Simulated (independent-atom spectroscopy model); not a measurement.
Calculated for a thin film: kinematic factor at the mean atomic weight, Rutherford cross section in the laboratory frame with L'Ecuyer screening, area = atoms × cross section. Energy loss, isotope splitting and nuclear resonances are left out, resolution is ideal, and atoms about as light as the ion give no peak. Conditions: 3 MeV ⁷Li ions, scattering angle 165°.

Question: Which composition gives this spectrum?

```tsv
energy (keV)	relative intensity
471	4.1
2454	100.0
2538	71.5
2576	84.8
```

In this model the signal per atom, relative to the largest, is 0.00808 for the peak at 471, 0.590 for the peak at 2454, 0.843 for the peak at 2538, 1.00 for the peak at 2576.

A. Ba₂Ho₃TaO₄
B. Ba₂HoTaO₆
C. Ba₂HoTa₂O₁₂
D. Ba₂Ho₂TaO₈

Answer: B. Assignments: 471 O, 2454 Ba, 2538 Ho, 2576 Ta. Intensity over signal per atom gives O 4.1/0.00808 ≈ 510, Ba 100.0/0.590 ≈ 170, Ho 71.5/0.843 ≈ 85, Ta 84.8/1.00 ≈ 85, in the ratio 6 : 2 : 1 : 1.
